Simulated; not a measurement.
Question: InTe (rock salt, Fm-3m) is relaxed with PBEsol in a plane-wave PAW code. What lattice parameters of the conventional cell result?

Answer: a = 6.157 Å.

Question: Is it a metal or does it have a gap at this level?

Answer: No gap at this level.

The workflow started from an entry of the Crystallography Open Database (COD). Whether it is the stable phase at ambient conditions was not checked. The PBEsol relaxation kept the symmetry of its start; whether a distortion lowers the energy is not shown. With an odd number of electrons in the cell and no spin polarisation, the count alone makes it a metal. Spin–orbit coupling is left out wherever it is not named.

Potentials: the later of the program's two PAW sets.
